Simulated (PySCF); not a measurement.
## H3AlCl2N+ (SMILES [NH3]->[Al+]([Cl])[Cl]): values from several kinds of calculation

```json
[
 {"quantity": "highest occupied level", "value": "-13.94 eV", "level": "B3LYP/def2-TZVPD, PySCF", "conditions": "[1]"},
 {"quantity": "highest occupied level", "value": "-12.84 eV", "level": "PBE/def2-TZVPD, PySCF", "conditions": "[1]"},
 {"quantity": "mean static polarisability", "value": "54.2 bohr³", "level": "B3LYP/def2-TZVPD, PySCF", "conditions": "[1]"},
 {"quantity": "mean static polarisability", "value": "56.0 bohr³", "level": "PBE/def2-TZVPD, PySCF", "conditions": "[1]"},
 {"quantity": "orbital gap", "value": "7.33 eV", "level": "B3LYP/def2-TZVPD, PySCF", "conditions": "[1]"},
 {"quantity": "orbital gap", "value": "5.68 eV", "level": "PBE/def2-TZVPD, PySCF", "conditions": "[1]"}
]
```

[1] gas phase, geometry ωB97X-D3(BJ)/def2-SVP.

Read each number with its level of theory.
